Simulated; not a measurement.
**FeSi and its competing phases**

Computed with an electronic-structure code, DFT PBE, scalar-relativistic, plane waves, PAW. Settings: cutoff 420 eV, Γ-centred meshes spaced at most about 0.3 Å⁻¹, and about 0.25 Å⁻¹ or finer for metals (2π included), Gaussian smearing. Spin is collinear in cells that carry moments; the others ran without spin or lost their moments.

Energies over the elements count from the elements' standard structures at the same level, with no fitted energy shifts.

All energies are static (0 K, no zero-point motion). The magnetic state reached may not be the lowest.

The competitors are the elements and 6 reference phases of this chemical system (from databases or known types: Fe11Si5, Fe2Si, Fe3Si, Fe5Si3, FeSi, FeSi2), relaxed at the same level; other known phases may be missing.

The candidate was reached from: random cell.

```
Si Fe
1.0
     0.00000    2.86768    2.86768
     2.86768    0.00000    2.86768
     2.86768    2.86768    0.00000
Si Fe
2 2
Direct
  0.25000 0.25000 0.25000
  0.00000 0.00000 0.00000
  0.75000 0.75000 0.75000
  0.50000 0.50000 0.50000
```

Q: Where does it stand against these competitors?

A: Not the lowest form: another structure of the same formula lies lower. Its formation energy is 0.056 eV/atom. The lowest competing phase at this composition is this:

```tsv
phase	space group	source	share of atoms	ΔE_f (eV/atom)
FeSi	P2_13 (No. 198)	COD	1.0000	-0.511
```

The candidate lies 0.57 eV/atom above this phase. The candidate matches no cell in the subsets of the Crystallography Open Database and the Materials Project at hand. A phase this far over the hull is unlikely to be made. It has the NaTl (B32) type. It holds Si–Si bonds in all directions (shortest 2.48 Å). It carries parallel moments up to 1.9 μB.
